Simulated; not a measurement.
Input file for the program:

Input:
```yaml
crystal:
  lattice:
    - [0.0, 2.980447102, 2.980447102]
    - [2.980447102, 0.0, 2.980447102]
    - [2.980447102, 2.980447102, 0.0]
  atoms:
    - { symbol: Be, position: [0.25, 0.25, 0.25] }
    - { symbol: Be, position: [0.624430301, 0.1267090971, 0.624430301] }
    - { symbol: Be, position: [0.624430301, 0.624430301, 0.1267090971] }
    - { symbol: Be, position: [0.1267090971, 0.624430301, 0.624430301] }
    - { symbol: Be, position: [0.624430301, 0.624430301, 0.624430301] }
    - { symbol: Pt, position: [0.0, 0.0, 0.0] }
kpoints:
  mp_grid: { grid: [8, 8, 8] }
hamiltonian:
  xc: r2scan
  pseudopotentials: { kind: paw }
scf:
  occupations: { method: gaussian, width: 0.01 }
relax:
  f_tol: 0.01
  max_steps: 60
  cell: { stress_tol: 0.03 }
output: { eigenvalues: true }
```

Output (shortened):

```
Pseudopotential: Be, paw, valence charge 2
Pseudopotential: Pt, paw, valence charge 18
Functional definition: r2SCAN
Crystal: 6 atoms, lattice volume = 52.951 Å³
Basis set: ecut = 500 eV, 1363 PW (Γ), exchange–correlation on 128×128×128 points (64 copies of the dense FFT grid, shifted against one another)
Bands: 20, of which v1, the nominal top of the filled ones, is band 14 counted from 1 (13 counted from 0)
Symmetry: 24 space group operations
Space group: F-43m (ITA 216), of the structure as read, at distance tolerance 3.8e-5 Å
k-points: 29 of 512 (time reversal used)
SCF iter   1: F=—  HF=-13006.336986 eV  |F-HF|=—  |Δ(HF+E_count)|=         —  Δρ=7.73e-3  dr2=5.24e-2  dr2_τ=1.66e-1  ethr=1.77e-3  ⟨swp⟩=6.0  Hψ=2869  notcnv=0
preconditioner: auto → none
SCF iter   2: F=—  HF=-13006.382506 eV  |F-HF|=—  |Δ(HF+E_count)|=   4.55e-2  Δρ=7.74e-3  dr2=3.98e-2  dr2_τ=5.83e-3  ethr=1.87e-4  ⟨swp⟩=2.0  Hψ=1232  notcnv=0  defer=44
SCF iter   3: F=—  HF=-13006.375976 eV  |F-HF|=—  |Δ(HF+E_count)|=   6.53e-3  Δρ=2.71e-3  dr2=4.83e-3  dr2_τ=6.40e-4  ethr=1.42e-4  ⟨swp⟩=2.1  Hψ=887  notcnv=0  defer=44
SCF iter   4: F=—  HF=-13006.375078 eV  |F-HF|=—  |Δ(HF+E_count)|=   8.98e-4  Δρ=7.32e-4  dr2=1.82e-4  dr2_τ=1.48e-5  ethr=1.72e-5  ⟨swp⟩=2.6  Hψ=926  notcnv=0  defer=44
SCF iter   5: F=—  HF=-13006.375071 eV  |F-HF|=—  |Δ(HF+E_count)|=   7.02e-6  Δρ=1.87e-4  dr2=7.96e-6  dr2_τ=1.21e-6  ethr=6.50e-7  ⟨swp⟩=1.6  Hψ=689  notcnv=0  defer=44
SCF iter   6: F=—  HF=-13006.375068 eV  |F-HF|=—  |Δ(HF+E_count)|=   2.81e-6  Δρ=3.34e-5  dr2=2.59e-7  dr2_τ=3.72e-8  ethr=2.84e-8  ⟨swp⟩=1.5  Hψ=666  notcnv=0  defer=44
SCF iter   7: F=-13006.375068 eV  HF=-13006.375068 eV  |F-HF|=1.16e-10  |Δ(HF+E_count)|=   1.12e-7  Δρ=2.99e-6  dr2=3.25e-9  dr2_τ=2.16e-10  ethr=3.57e-10  ⟨swp⟩=8.0  Hψ=2265  notcnv=0
SCF 1 converged in 7 iterations: F = -13006.375068 eV  dr2 = 3.25e-9
relax step   1: F+E_penalty+E_count = -13006.37506808 eV  Δ(F+E_penalty+E_count) = +0.000e0 eV  max|allowed force component| = 1.218e-2 eV/Å  Δτ_max = 0.0000 Å  P = -0.010 GPa  Ω = 52.951 Å³  (7 SCF iters, dr2 threshold 1.00e-7 eV, accepted)
Crystal: 6 atoms, lattice volume = 52.949 Å³
iter 1 solved again at ethr=5.56e-8 eV; its pass at ethr=3.10e-3 eV (dr2=1.56e-5 eV) is discarded
SCF iter   1: F=—  HF=-13006.375103 eV  |F-HF|=—  |Δ(HF+E_count)|=         —  Δρ=1.14e-4  dr2=1.51e-5  dr2_τ=5.59e-7  ethr=5.56e-8  ⟨swp⟩=1.7  Hψ=2794  notcnv=0
preconditioner: auto → none
SCF iter   2: F=—  HF=-13006.375099 eV  |F-HF|=—  |Δ(HF+E_count)|=   4.09e-6  Δρ=1.61e-5  dr2=1.68e-7  dr2_τ=1.33e-8  ethr=5.39e-8  ⟨swp⟩=2.4  Hψ=777  notcnv=0
SCF iter   3: F=—  HF=-13006.375097 eV  |F-HF|=—  |Δ(HF+E_count)|=   1.91e-6  Δρ=7.63e-6  dr2=3.05e-8  dr2_τ=5.99e-9  ethr=3.31e-11  ⟨swp⟩=5.0  Hψ=2054  notcnv=0
SCF iter   4: F=—  HF=-13006.375097 eV  |F-HF|=—  |Δ(HF+E_count)|=   2.52e-9  Δρ=4.94e-6  dr2=2.04e-8  dr2_τ=3.35e-9  ethr=3.31e-11  ⟨swp⟩=4.1  Hψ=1888  notcnv=0
SCF iter   5: F=-13006.375097 eV  HF=-13006.375097 eV  |F-HF|=1.00e-10  |Δ(HF+E_count)|=   2.75e-9  Δρ=1.51e-6  dr2=1.04e-9  dr2_τ=9.95e-11  ethr=3.31e-11  ⟨swp⟩=2.6  Hψ=1916  notcnv=0
SCF 2 converged in 5 iterations: F = -13006.375097 eV  dr2 = 1.04e-9
relax step   2: F+E_penalty+E_count = -13006.37509736 eV  Δ(F+E_penalty+E_count) = -2.928e-5 eV  max|allowed force component| = 4.720e-3 eV/Å  Δτ_max = 0.0005 Å  P = +0.001 GPa  Ω = 52.949 Å³  energy of the carried Pulay correction = +3.634e-7 eV  (5 SCF …
Crystal: 6 atoms, lattice volume = 52.949 Å³
iter 1 solved again at ethr=2.29e-8 eV; its pass at ethr=3.10e-3 eV (dr2=6.41e-6 eV) is discarded
SCF iter   1: F=—  HF=-13006.375095 eV  |F-HF|=—  |Δ(HF+E_count)|=         —  Δρ=1.53e-6  dr2=1.05e-9  dr2_τ=1.04e-10  ethr=2.29e-8  ⟨swp⟩=3.2  Hψ=4656  notcnv=0
preconditioner: auto → none
SCF iter   2: F=—  HF=-13006.375097 eV  |F-HF|=—  |Δ(HF+E_count)|=   2.10e-6  Δρ=1.31e-6  dr2=1.07e-9  dr2_τ=2.30e-10  ethr=3.76e-12  ⟨swp⟩=2.2  Hψ=999  notcnv=0
SCF iter   3: F=—  HF=-13006.375097 eV  |F-HF|=—  |Δ(HF+E_count)|=  1.53e-10  Δρ=5.65e-7  dr2=8.18e-11  dr2_τ=2.07e-11  ethr=3.76e-12  ⟨swp⟩=2.4  Hψ=839  notcnv=0
SCF iter   4: F=-13006.375097 eV  HF=-13006.375097 eV  |F-HF|=1.82e-12  |Δ(HF+E_count)|=  9.28e-11  Δρ=9.59e-8  dr2=2.80e-12  dr2_τ=4.67e-12  ethr=1.00e-12  ⟨swp⟩=4.0  Hψ=2381  notcnv=0
SCF 3 converged in 4 iterations: F = -13006.375097 eV  dr2 = 2.80e-12
relax step   3: F+E_penalty+E_count = -13006.37509736 eV  Δ(F+E_penalty+E_count) = -4.966e-10 eV  max|allowed force component| = 4.725e-3 eV/Å  Δτ_max = 0.0000 Å  P = +0.001 GPa  Ω = 52.949 Å³  stress off target by 9.25e-4 GPa  SCF on the basis re-selected at …
basis re-selected at this cell: Δ(F+E_penalty+E_count) = -4.966e-10 eV, ΔP = +0.000 GPa vs the last step
the relaxation is at rest under the 24 symmetry operations that the run kept from its start: a minimum is not shown …
SCF converged after 4 iterations
Stability not checked: this state was not tested for a lower state beside it, because too few of the mixer's solves of this state at the end of the SCF gave a …
Free energy (F): -13006.375097 eV
Harris-Foulkes:  -13006.375097 eV  (|F-HF|=1.82e-12)
Internal energy: -13006.375097 eV  (E = F + TS)
E sigma→0 (E₀):  -13006.375097 eV
Fermi energy:    13.039284 eV
--- Per-component energies (eV) ---
  E_band       = -282.044193
  E_kinetic    = 742.525836
  E_local      = -2497.162397  (includes V_loc(G=0)·N_el)
  E_nonlocal   = 218.305242
  E_hartree    = 992.154550
  E_xc         = -347.808767
  E_vxc        = -454.550115  (∫ρ·V_xc dr)
  E_paw        = -9782.891351  (= ΣΔE_a)
  E_vpaw       = -302.491263  (= ΣTr[D̂ρ^β])
  E_aug_tail   = 0.000189  (compensation charges beyond the density's cutoff)
  E_vtau       = 27.019140  (kinetic-family band-sum trace: ∫τ·v_τ [+ j·A + Jᵃ·Aᵃ] dr)
  E_ewald      = -2331.206770
  E_core_change = -0.291630  (= ΣΔE_core)
  E_smearing   =  0.000000  (= −TS)
  E_closure    = 0.000000  (closes the sum)
  Σ components = -13006.375097   (vs F -13006.375097, Δ=0.00e0)
  [band-id]    e_kinetic+e_local+e_nonlocal+2·e_hartree+e_vxc+e_vpaw+e_augmentation_tail+e_vtau = -282.044268   (vs E_band -282.044193, Δ=-7.48e-5)
--- Forces (eV/Å), atoms counted from 1 ---
  atom   1  Be     0.00000000     0.00000000     0.00000000
  atom   2  Be    -0.00472466     0.00472466    -0.00472466
  atom   3  Be    -0.00472466    -0.00472466     0.00472466
  atom   4  Be     0.00472466    -0.00472466    -0.00472466
  atom   5  Be     0.00472466     0.00472466     0.00472466
  atom   6  Pt     0.00000000     0.00000000     0.00000000
  max |Σ_I F_I| component: 1.71e-17 eV/Å
--- Stress (GPa, compression-positive) ---
        0.000925       0.000000       0.000000
        0.000000       0.000925       0.000000
        0.000000       0.000000       0.000925
  P = ⅓ Tr σ = 0.0009 GPa (0.009 kbar)
--- Band table (eV; the first three rows and the last of 29) ---
  k-point 0: bands = ["-89.0230", "-42.5938", "-42.5938", "-42.5938", "0.7451", "6.4931", "6.4931", "6.4931", "7.3401", "7.3401", "8.7272", "12.5905", "12.5905", "12.5905", "15.6182", "16.3481", "16.3481", "16.3481", "18.6241", "18.6241"]
  k-point 1: bands = ["-89.0230", "-42.5942", "-42.5939", "-42.5939", "0.9320", "6.2838", "6.5491", "6.5491", "7.3552", "7.3552", "8.7276", "11.6397", "12.4966", "12.4966", "15.8688", "15.9464", "15.9464", "16.9687", "18.4742", "18.4742"]
  k-point 2: bands = ["-89.0229", "-42.5951", "-42.5941", "-42.5941", "1.4786", "5.7098", "6.6236", "6.6236", "7.5051", "7.5051", "8.5334", "10.3579", "12.0565", "12.0565", "15.5171", "15.5171", "15.9978", "18.0341", "18.7393", "18.7393"]
  k-point 28: bands = ["-89.0229", "-42.5958", "-42.5956", "-42.5950", "4.6314", "4.9130", "5.0950", "5.4693", "7.9187", "8.3394", "8.3734", "8.4914", "9.5573", "12.3492", "13.1420", "16.5473", "17.1140", "19.6590", "21.2095", "21.6867"]
--- Relaxed structure (2 steps of the walk, 2 accepted, 1 SCFs on fresh bases) ---
  F+E_penalty+E_count = -13006.37509736 eV   max|allowed force component| = 4.725e-3 eV/Å   (the final SCF, on the basis selected at the relaxed cell)
  cell:  # Å, volume = 52.9485 Å³
    - [0.0, 2.9804003423501757, 2.9804003423501757]
    - [2.9804003423501757, 0.0, 2.9804003423501757]
    - [2.9804003423501757, 2.9804003423501757, 0.0]
  atoms:
    - { symbol: Be, position: [0.25, 0.25, 0.25] }
    - { symbol: Be, position: [0.6244779971406117, 0.1265660085781648, 0.6244779971406118] }
    - { symbol: Be, position: [0.6244779971406117, 0.6244779971406117, 0.1265660085781648] }
    - { symbol: Be, position: [0.1265660085781648, 0.6244779971406117, 0.6244779971406118] }
    - { symbol: Be, position: [0.6244779971406117, 0.6244779971406117, 0.6244779971406117] }
    - { symbol: Pt, position: [0.0, 0.0, 0.0] }
```

Cost: around 26 core-seconds (rough) on shared cores.

The workflow started from a Materials Project entry (that database holds measured and hypothetical structures alike); the Crystallography Open Database copy checked does not list it. With Be and Pt taken as one species the cell has the higher symmetry Fd-3m, as expected for the AuBe₅ type, an ordered derivative of the cubic Laves (MgCu₂) type; this is no sign of mixed sites. Its standing as an ambient phase is unchecked. The cell was relaxed with r²SCAN under the symmetry of its start; its stability against distortions is not shown here. No spin polarisation was allowed. Scalar-relativistic: spin–orbit coupling is off unless named, which matters more the heavier the elements.

Potentials: the later of the program's two PAW sets.

The program is a plane-wave DFT code.
